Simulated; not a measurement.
CsCl (CsCl type, Pm-3m) under volume change, PBEsol (plane waves, PAW), scaled uniformly.

| V (Å³/atom) | E − E(relaxed) (meV/atom) | P (GPa) | gap on the k-mesh (eV) |
|---|---|---|---|
| 30.645 | 19.1 | 2.23 | 5.07 |
| 31.655 | 7.9 | 1.34 | 5.13 |
| 32.666 | 1.8 | 0.60 | 5.18 |
| 33.676 | 0.0 | -0.01 | 5.23 |
| 34.686 | (withheld) | (withheld) | (withheld) |
| 35.697 | (withheld) | (withheld) | (withheld) |
| 36.707 | 13.2 | -1.27 | 4.86 |

### Question
Complete the blanks.

### Answer

- 35.697, E − E(relaxed) (meV/atom): 6.2
- 35.697, P (GPa): -0.93
- 35.697, gap on the k-mesh (eV): 4.98
- 34.686, E − E(relaxed) (meV/atom): 1.7
- 34.686, P (GPa): -0.51
- 34.686, gap on the k-mesh (eV): 5.10

### Question
What does a third-order Birch–Murnaghan fit give for V₀, B₀ and B′?

### Answer
V₀ = 33.67 Å³/atom, B₀ = 18.5 GPa, B′ = 5.3.

Symmetry was held in the PBEsol relaxation. Scalar-relativistic: spin–orbit coupling is off unless named, which matters more the heavier the elements.

Potentials: the later of the program's two PAW sets.
